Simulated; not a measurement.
Screening note. A cold calorimeter or bolometer resolves small energies when its absorber holds little heat, and in an insulator that falls as (T/Θ)³.

diamond serves as the reference. A cube of 5 mm edge at 1 K; all rows have a gap at this level.

Where the numbers come from: Debye temperature: PBE, elastic tensor, Hill average; volume per atom, density: PBE, relaxed cell.

Runs started from generated or typed cells of the structure named: diamond; MgO. Of the phases: diamond is metastable against graphite at zero pressure. Spin–orbit coupling is left out unless named.

| crystal | Debye temperature (K) | V (Å³/atom) | density (g/cm³) |
|---|---|---|---|
| CaO (rock salt) | 646 | 14.09 | 3.30 |
| KCl (rock salt) | 228 | 32.49 | 1.91 |
| diamond, reference | 2210 | 5.69 | 3.50 |
| MgO (rock salt) | 895 | 9.62 | 3.48 |

Model: C per volume = 1944 J/(K·mol)(T/Θ)³/(0.6022 V) = 3228 (T/Θ)³/V; thermodynamic noise = √(k_B T² C_total); relative noise = noise/noise_ref.

**Question.** From the table, find C, noise and relative noise for KCl.

**Answer.** 
C = 3228 × (1/228)³/32.49 = 8.383e-6 J/K per cm³; noise: 1 × √(1.3806×10⁻²³ × 8.383e-6 × 0.125)/1.602×10⁻¹⁹ = 23740 eV; relative noise: 23740/1880 = 12.6.

**Question.** Rank all rows by relative noise, lowest first.

**Answer.** The same steps for every row:

```tsv
crystal	C (J/K per cm³)	noise (eV)	noise (relative)
CaO (rock salt)	8.498e-7	7559	4.0
KCl (rock salt)	8.383e-6	23740	12.6
diamond, reference	5.256e-8	1880	1.00
MgO (rock salt)	4.680e-7	5610	3.0
```

In order of relative noise, lowest first: diamond (1.00 ± 0.092), MgO (3.0 ± 0.28), CaO (4.0 ± 0.37), KCl (12.6 ± 1.2). The ± follows from allowances picked for this note (Debye temperature 6 %, volume per atom 4 %), carried to first order and added in quadrature, each row's own inputs moving alone; ≈ joins neighbours closer than their two ± added in quadrature. On this figure 0 of 3 candidates do clearly better than the reference.

Θ comes from averaged elastic constants. Free carriers, two-level defects, nuclear spins and metal films add heat capacity that the Debye law lacks. Where several phases of a formula are at hand, those over 0.1 eV/atom above the lowest were not drawn (by r²SCAN where it compared them, else by the largest value; a layered or molecular lowest phase counts only with a dispersion term); other phases could lie lower still. Rows were sampled with a lean to familiar crystals, related or not, whatever their agreement with measurement; tables with many equal figures were not kept. Limits of the draw: gap over 1 eV but for Si, Ge and GaAs, no magnets; for moduli and speeds, an anisotropy index under 2.5, no layered crystals; no unfamiliar magnets, and cubic perovskites only if shown or known to be stable. As a rule kept out of such tables: 4f compounds, open-shell compounds run without a Hubbard term, cells found unstable in the tests at hand, cells close to a higher symmetry, and runs set to a pressure or over 12 % in volume from the crystal's fullest run.
